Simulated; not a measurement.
A structure of C relaxed with PBEsol (plane waves to 420 eV, PAW, scalar-relativistic); single points at other levels follow on the same geometry (PAW; HSE06 at 420 eV on a 10×10×6 k-mesh; no spin-orbit coupling). Space group P6₃/mmc (No. 194).

```xyz
4
Lattice="2.4987 0.0000 0.0000 -1.2494 2.1639 0.0000 0.0000 0.0000 4.1606" Properties=species:S:1:pos:R:3 pbc="T T T"
C      0.0000     1.4426     0.2613
C      1.2494     0.7213     2.3416
C      1.2494     0.7213     3.8993
C      0.0000     1.4426     1.8190
```

```json
[
 {"level": "PBEsol", "gap (eV)": "3.06", "kind": "indirect", "conduction minimum": "K"},
 {"level": "HSE06", "gap (eV)": "?", "kind": "–", "conduction minimum": "?"}
]
```

### Question
Some entries are withheld; supply them.

### Answer

- HSE06, gap (eV): 4.35
- HSE06, conduction minimum: K

HSE06 gaps come from a coarse mesh plus a few chosen points, so they may be too large. No spin polarisation in the result.

It was reached from a disturbed copy of a P6₃/mmc (No. 194) cell (AFLOW prototype A_hP4_194_f (as in C)), against which it lies under 1 meV/atom.
